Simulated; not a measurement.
CaS:
```xyz
4
Lattice="3.9497 0.0000 0.0000 0.0000 3.9497 0.0000 0.0000 0.0000 32.0000" Properties=species:S:1:pos:R:3 pbc="T T F"
Ca     0.0000     1.9749    14.6587
S      1.9749     0.0000    14.5149
S      0.0000     1.9749    17.4851
Ca     1.9749     0.0000    17.3413
```
The layer is periodic in x and y and isolated along z.

Relaxed with PBE.

Problem. All from the unnamed program at the PBE level (PAW), unless another level is named. Give the electron effective mass, in the valley at Γ.

Solution. 0.31 mₑ.

Problem. Predict the band gap.

Solution. 2.66 eV (direct).

Space group P4/nmm (square). The layer was typed in or built on a layer type; whether it exists free-standing was not checked. Symmetry was held in the PBE relaxation; its stability against distortions is not shown here.

Potentials: the later of the program's two PAW sets.
